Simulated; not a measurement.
# AcS (zincblende structure): a workflow

Method: r²SCAN, scalar-relativistic; no spin polarisation; PAW, 600 eV, 10×10×10 k-mesh, Gaussian smearing of 0.05 eV; PAW files: the program's generated set soft_2.

The start was a prototype's sites filled with these elements, not a measured cell.

The first cell:

```
Ac S
1.0
     0.00000    3.50018    3.50018
     3.50018    0.00000    3.50018
     3.50018    3.50018    0.00000
Ac S
1 1
Direct
  0.00000 0.00000 0.00000
  0.25000 0.25000 0.25000
```

The first steps of the search for zero pressure:

```csv
run,level,k-mesh,kind,V (Å³/atom),P (GPa),gap on the mesh (eV)
1,PBE,6×6×6,fixed cell,42.88,-3.7,metal
2,PBE,6×6×6,fixed cell,41.82,-3.0,metal
```

(1) At which volume does r²SCAN reach zero pressure?

Answer:

(1) 38.85 Å³/atom, about 9.4 % under the start.

The steps that followed:

```csv
run,level,k-mesh,kind,V (Å³/atom),P (GPa),E − E(final) (meV/atom),gap on the mesh (eV)
3,PBE,6×6×6,fixed cell,39.73,-1.1,–,metal
4,PBE,6×6×6,fixed cell,38.70,0.0,–,metal
5,r²SCAN,10×10×10,fixed cell,38.70,0.2,0.1,metal
6,r²SCAN,10×10×10,fixed cell,38.85,0.0,0.0,metal
```

Cell and atoms are those of this level's equilibrium.

The final structure (symmetry read at 0.01 Å). It takes space group F-43m (No. 216, cubic). Conventional cell: a = 6.774 Å, b = 6.774 Å, c = 6.774 Å, α = 90.00°, β = 90.00°, γ = 90.00°. Around Ac (site symmetry -43m) lie 4 S at 2.93 Å. Around S (site symmetry -43m) lie 4 Ac at 2.93 Å. (Shells end 15 % past the nearest neighbour.)

```tsv
atom	site	symmetry	x	y	z
Ac	4a	-43m	0.0000	0.0000	0.0000
S	4d	-43m	0.2500	0.2500	0.7500
```

At the final geometry the gap, band path included, is zero (metallic). The equation of state gives B0 = 48 GPa and B0′ = 4.6. Against the elements' standard states, run alike and uncorrected, the formation energy is -1.80 eV/atom. The runs in the table took roughly 1.7 core-minutes.

**What lies behind the numbers.**

The calculation's cell holds 27 valence electrons, an odd number. Without magnetic order each band takes two, so one stays part-filled and the crystal must be a metal. A formal count (Ac³⁺, S²⁻) leaves 1 electron a formula unit beyond the anions' closed shells. It goes into the bands above the anion p states, which fits the metal found.

Scalar-relativistic only: spin–orbit splittings of the heavy atoms' levels are missing. Spin polarisation wasn't tried.
